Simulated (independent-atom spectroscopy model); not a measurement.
# CoNi₂O₄: neutron scattering length density

Material: CoNi₂O₄, density 5.955 g/cm³ (from a DFT-relaxed cell). Calculated from tabulated bound coherent scattering lengths (real part) and cross sections, with absorption scaled as 1/v; nuclear scattering only.

Input settings:

```yaml
task: "neutron"
elements: ["Co", "Ni", "O"]
counts: [1, 2, 4]
density: 5.955   # g/cm^3
wavelength: 4.0   # A
hydrogen: "none present"
```

Wavelength 4 Å.

```
Scattering length density                                : 6.91 × 10⁻⁶ Å⁻²
Critical q                                               : 0.0186 Å⁻¹
Absorption coefficient                                   : 1.53 cm⁻¹
Incoherent coefficient                                   : 0.227 cm⁻¹
N × coherent cross section (no crystal structure)        : 0.661 cm⁻¹
1/e length, absorption and incoherent                    : 5.68 mm
X-ray scattering length density at Cu Kα (rₑNΣf₁, Henke) : 44.9 × 10⁻⁶ Å⁻²
```
